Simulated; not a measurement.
IrGe4 (space group P3_121)

```xyz
15
Lattice="6.1994 0.0000 0.0000 -3.0997 5.3689 0.0000 0.0000 0.0000 7.7907" Properties=species:S:1:pos:R:3 pbc="T T T"
Ge    -1.9179     3.3219     5.1938
Ge     1.1818     2.0470     0.0000
Ge     3.8358     0.0000     2.5969
Ge    -0.2558     0.4430     5.1938
Ge     2.8439     4.9259     0.0000
Ge     0.5116     0.0000     2.5969
Ge     4.0112     1.4201     6.8966
Ge     2.9641     2.7637     1.7028
Ge     2.3239     1.1851     4.2997
Ge    -0.7758     4.1838     0.8941
Ge     0.9114     3.9488     6.0879
Ge    -0.1357     2.6051     3.4910
Ir     2.1222     3.6757     3.8954
Ir     1.9551     0.0000     6.4923
Ir    -0.9776     1.6932     1.2985
```

The volume is varied about the relaxed value V₀ at fixed cell shape. The atoms relax within the cell's symmetry.

These are PBEsol (plane waves to 420 eV, PAW, scalar-relativistic) values and carry that method's errors. k mesh 7×7×5 (Γ-centred), Fermi-Dirac smearing 0.05 eV. Energies are smeared free energies. Stress and pressure are positive under compression. With the shape held, the modulus is that of even scaling; a crystal free to change shape is softer. IrGe4 is run without spin polarisation. IrGe4 was relaxed with its symmetry unable to fall. Spin-orbit coupling is left out, though Ir is heavy. This structure of IrGe4 comes from the Materials Project and wasn't matched to a measured cell, so whether it has been observed is unchecked. ΔE is measured from the relaxed starting cell. The last digit holds for this mesh only.

```json
[
 {"V (Å³/atom)": "15.558", "ΔE (meV/atom)": "82.1"},
 {"V (Å³/atom)": "15.904", "ΔE (meV/atom)": "50.4"},
 {"V (Å³/atom)": "16.250", "ΔE (meV/atom)": "27.2"},
 {"V (Å³/atom)": "16.596", "ΔE (meV/atom)": "11.6"},
 {"V (Å³/atom)": "16.941", "ΔE (meV/atom)": "2.8"},
 {"V (Å³/atom)": "17.287", "ΔE (meV/atom)": "0.0"},
 {"V (Å³/atom)": "17.633", "ΔE (meV/atom)": "2.6"},
 {"V (Å³/atom)": "17.979", "ΔE (meV/atom)": "9.9"},
 {"V (Å³/atom)": "18.324", "ΔE (meV/atom)": "21.4"},
 {"V (Å³/atom)": "18.670", "ΔE (meV/atom)": "36.6"},
 {"V (Å³/atom)": "19.016", "ΔE (meV/atom)": "withheld"}
]
```

### Question
Fit a third-order Birch-Murnaghan form (E₀, V₀, B₀, B₀′ free) to the given rows and predict ΔE at V = 19.016.

### Answer
Least squares on the 10 given rows: ΔE = E₀ + (9V₀B₀/16)·y²·[2 + (B₀′ − 4)y], y = (V₀/V)^(2/3) − 1, with V₀ = 17.288 Å³/atom, B₀ = 123.5 GPa (160.2 GPa = 1 eV/Å³; the term in eV is multiplied by 1000), B₀′ = 4.88, E₀ = 0.03 meV/atom; root-mean-square residual 0.04 meV/atom. At 19.016 the fit gives 55.3 meV/atom; the calculation gives 55.0 meV/atom, so the extrapolation is off by 0.3 (+0.5 %). For the pressure the fit gives -9.3 GPa against the computed -9.2 GPa.

(Under strain, the slope of the energy per volume gives the stress and its curvature an elastic modulus.)
